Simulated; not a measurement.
SiRu:
```yaml
crystal:
  lattice:
    - [4.68995, 0.00000, 0.00000]
    - [0.00000, 4.68995, 0.00000]
    - [0.00000, 0.00000, 4.68995]
  atoms:
    - { symbol: Si, position: [0.16172, 0.33828, 0.66172] }
    - { symbol: Si, position: [0.33828, 0.66172, 0.16172] }
    - { symbol: Si, position: [0.66172, 0.16172, 0.33828] }
    - { symbol: Si, position: [0.83828, 0.83828, 0.83828] }
    - { symbol: Ru, position: [0.86890, 0.63110, 0.36890] }
    - { symbol: Ru, position: [0.63110, 0.36890, 0.86890] }
    - { symbol: Ru, position: [0.36890, 0.86890, 0.63110] }
    - { symbol: Ru, position: [0.13110, 0.13110, 0.13110] }
```

Relaxed with PBEsol. Independent-particle spectrum: no excitons, no local fields, no scissors shift; 0.1 eV broadening; ε₁ of the summed bands alone.

Tabulate the dielectric function from plane-wave PAW PBEsol.



```
E (eV)  ε₁ xx  ε₂ xx
------  -----  -----
0.0     51.87   0.00
0.4     41.76  58.42
0.8     20.08  15.54
1.2     23.29  11.85
1.6     19.81  22.19
2.0     14.49  18.12
2.4     14.48  22.42
2.8      8.69  22.06
3.2      3.87  17.32
3.6      4.54  11.23
4.0      5.58  12.10
4.4      6.65  11.80
4.8      6.19  13.85
5.2      2.76  12.62
5.6      3.49  11.18
6.0      4.90  13.01
6.4      2.17  14.48
6.8      0.62  13.46
7.2     -0.99  13.41
7.6     -2.99  12.79
8.0     -4.21  10.71
8.4     -3.35   8.81
8.8     -4.25   8.03
9.2     -4.29   7.25
9.6     -4.60   5.84
10.0    -3.66   5.38
10.4    -3.77   5.06
10.8    -3.80   4.20
11.2    -3.14   3.54
11.6    -2.83   3.69
12.0    -3.03   3.28
```

From ε at 1.8 eV (xx: 17.30 + 17.57i), find n, k, the normal reflectivity and the absorption coefficient.

n = 4.58, k = 1.918, R = 47 %, α = 2kE/ħc = 350000 cm⁻¹.

With all bands, ε∞ without local fields is 52.1.

Space group P2_13. Symmetry was held in the PBEsol relaxation; phonons on a q-mesh show no instability. No spin polarisation was allowed. Spin–orbit coupling is left out wherever it is not named.

Potentials: the earlier of the program's two PAW sets. The files were generated under PBE; for other functionals the program regenerates the frozen cores, and for LDA and PBEsol the local potential too.
